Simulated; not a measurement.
A starting guess for CoAs:

```
CELL_PARAMETERS angstrom
      3.78068     0.00000     0.00000
     -1.89034     3.27416     0.00000
      0.00000     0.00000     5.26934
ATOMIC_POSITIONS crystal
  Co 0.00000 0.00000 0.00000
  Co 0.00000 0.00000 0.50000
  As 0.33333 0.66667 0.25000
  As 0.66667 0.33333 0.75000
```

Spin-polarised; directions of the starting spins, atom by atom: ↑ ↓ 0 0.

Problem. What pressure does plane-wave PAW r²SCAN find here?

Solution. -18.9 GPa.

Problem. Cell and atoms are relaxed under the start's symmetry. What changes?

Solution. The volume shrinks by 17.6 % and the energy changes by -227 meV/atom; space group P6_3/mmc. Structure at the end of this first relaxation, on a coarse k-mesh:
```
CELL_PARAMETERS angstrom
      3.52707     0.00000     0.00000
     -1.76354     3.05453     0.00000
      0.00000     0.00000     4.98871
ATOMIC_POSITIONS crystal
  Co 0.00000 0.00000 0.00000
  Co 0.00000 0.00000 0.50000
  As 0.33333 0.66667 0.25000
  As 0.66667 0.33333 0.75000
```

The start of the workflow was typed in or built on a structure type; neither database checked (COD, Materials Project) lists it. At ambient conditions CoAs takes the orthorhombic MnP type (Pnma), not this NiAs-type cell. Symmetry was held in the r²SCAN relaxation; its stability against distortions is not shown here. The workflow began spin-polarised and lost its moments.

Potentials: the later of the program's two PAW sets.
